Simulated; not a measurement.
A distorted cell of CsSnI$_{3}$ (cubic perovskite):

```
CsSnI3
1.0
   12.54267     0.00000     0.00000
    6.27133     6.27133     0.00000
    6.27133     0.00000     6.27133
Cs Sn I
2 2 6
Direct
  0.00000   0.00000   0.00000
  0.50000   0.00000   0.00000
  0.75000   0.50000   0.50000
  0.25000   0.50000   0.50000
  0.50000   0.50000   0.50000
  0.00000   0.50000   0.50000
  0.94738   0.60524   0.00000
  0.55262   0.39476   0.00000
  0.05262   0.00000   0.39476
  0.44738   0.00000   0.60524
```

These are PBE (plane waves to 420 eV, PAW, scalar-relativistic) values and carry that method's errors. k mesh 6×6×6 (Γ-centred), Fermi-Dirac smearing 0.05 eV. Compression counts positive. CsSnI3 was relaxed with its symmetry unable to fall. Spin-orbit coupling is left out, though I is heavy. This is a high-temperature form of CsSnI3.

Question: What forces act on the atoms (eV/Å, Cartesian)?

Answer: 
| atom | Fx | Fy | Fz |
|---|---|---|---|
| Cs1 | 0.000 | 0.000 | 0.000 |
| Cs2 | 0.000 | 0.000 | 0.000 |
| Sn3 | 0.000 | 0.000 | 0.000 |
| Sn4 | 0.000 | 0.000 | 0.000 |
| I5 | 0.000 | 0.000 | 0.000 |
| I6 | 0.000 | 0.000 | 0.000 |
| I7 | 0.000 | -0.038 | 0.000 |
| I8 | 0.000 | 0.038 | 0.000 |
| I9 | 0.000 | 0.000 | 0.038 |
| I10 | 0.000 | 0.000 | -0.038 |

(For displaced atoms, the force is minus the slope of the energy, and its curvature is a force constant, which sets phonon frequencies.)
